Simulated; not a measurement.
Au2Rh, P6/mmm layer, relaxed and computed with two functionals (plane waves, PAW).

| functional | a (Å) |
|---|---|
| PBE | … |
| r²SCAN+D4 | 4.642 |

Task: What belongs in the gaps?

Result: 
- PBE, a (Å): 4.676

Spin orders computed, not proven ground states: Au2Rh, P6/mmm layer with PBE ferromagnetic; Au2Rh, P6/mmm layer with r²SCAN+D4 ferromagnetic. All cells were relaxed under the symmetry of their starts (and spin orders); stability against distortions was not tested throughout. Scalar-relativistic: spin–orbit coupling is off unless named, which matters more the heavier the elements. Constructed layers (a layer type filled with these elements): Au2Rh, P6/mmm layer; Au2Rh, P6/mmm layer.

Potentials: the later of the program's two PAW sets.

The program is a plane-wave DFT code.
